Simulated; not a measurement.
Starting cell, Mg₂Si (antifluorite type, space group Fm-3m):

```xyz
6
Lattice="0.0000 6.3644 6.3644 3.1822 0.0000 3.1822 3.1822 3.1822 0.0000" Properties=species:S:1:pos:R:3 pbc="T T T"
Si     0.0000     0.0000     0.0000
Si     0.0000     3.1822     3.1822
Mg     1.5911     1.5911     1.5911
Mg     1.5911     4.7733     4.7733
Mg     4.7733     4.7733     4.7733
Mg     4.7733     7.9555     7.9555
```

Scan: atom 5 (Mg, nearest neighbour Si at 2.756 Å; its periodic images, 4.5 Å or more away, move with it) is displaced towards the nearest neighbour, direction (0.577, 0.577, 0.577) in Cartesian axes, by s. The other atoms stay.

These are PBE (plane waves to 420 eV, PAW, scalar-relativistic) values and carry that method's errors. k mesh 7×7×7 (Γ-centred), Fermi-Dirac smearing 0.05 eV. Energies are smeared free energies. Mg2Si was relaxed with its symmetry unable to fall. The PAW data are the program's earlier set. ΔE is measured from the undisplaced structure.

**Question.** What ΔE (meV/cell) does the calculation give at s (Å) = -0.280, -0.224, -0.112, 0.056, 0.224, 0.280?

**Answer.** 
```csv
s (Å),ΔE (meV/cell)
-0.280,133.7
-0.224,88.9
-0.112,24.0
0.056,6.8
0.224,122.7
0.280,200.4
```

(For displaced atoms, the force is minus the slope of the energy, and its curvature is a force constant, which sets phonon frequencies.)
